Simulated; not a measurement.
Se in space group P6_3/mmc (No. 194; Se on 2c) at seven volumes, PBE (plane waves, PAW), shape and atoms relaxed at each. One row is withheld.

```tsv
V (Å³/atom)	P (GPa)
20.401	6.20
21.074	?
21.746	1.86
22.419	0.00
23.091	-1.66
23.764	-3.09
24.437	-4.28
```

Fit the shown pressures and predict the withheld one.

P = (3/2)B₀(x^(7/2) − x^(5/2))[1 + (3/4)(B′ − 4)(x − 1)] with x = (V₀/V)^(2/3). Least squares on the six rows gives V₀ = 22.416 Å³/atom, B₀ = 57.2 GPa, B′ = 3.07. At V = 21.074, x = 1.0420 and P = 3.88 GPa. The run itself gave 3.96 GPa.

The cell is a constructed one: a structure type filled with these elements; neither database checked (COD, Materials Project) lists it. It is not the phase usual at ambient conditions (space group No. 152). The PBE relaxation kept the symmetry of its start; whether a distortion lowers the energy is not shown.

Potentials: the later of the program's two PAW sets.
